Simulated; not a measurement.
CdO:
Space group Fm-3m (No. 225); a = b = c = 4.706 Å, α = β = γ = 90.00°

```csv
atom,site,symmetry,x,y,z
O,4a,m-3m,0.0000,0.0000,0.0000
Cd,4b,m-3m,0.5000,0.5000,0.5000
```
(The calculation used a cell of 2 atoms; values per cell refer to that cell.)

Relaxed with r²SCAN.

**Question.** Tabulate the valence density and the electron localisation function along the shortest O–Cd contact (2.35 Å), plane-wave PAW r²SCAN.

**Answer.** 

```tsv
distance from O (Å)	density (e/Å³)	ELF
0.24	6.45	0.51
0.35	5.04	0.69
0.47	3.41	0.79
0.59	2.04	0.82
0.71	1.18	0.80
0.82	0.72	0.68
0.94	0.47	0.43
1.06	0.36	0.18
1.18	0.35	0.09
1.29	0.46	0.12
1.41	0.79	0.22
1.53	1.61	0.35
1.65	3.32	0.45
1.76	6.28	0.53
1.88	10.58	0.61
2.00	15.81	0.72
2.12	21.05	0.83
```

The density is the valence pseudo-density with augmentation charge, so density and ELF within about 1 Å of a nucleus are not all-electron values.

The r²SCAN relaxation kept the symmetry of its start; phonons on a q-mesh show no instability. The volume moved by 20 % from the start of the relaxation.

Potentials: the later of the program's two PAW sets.
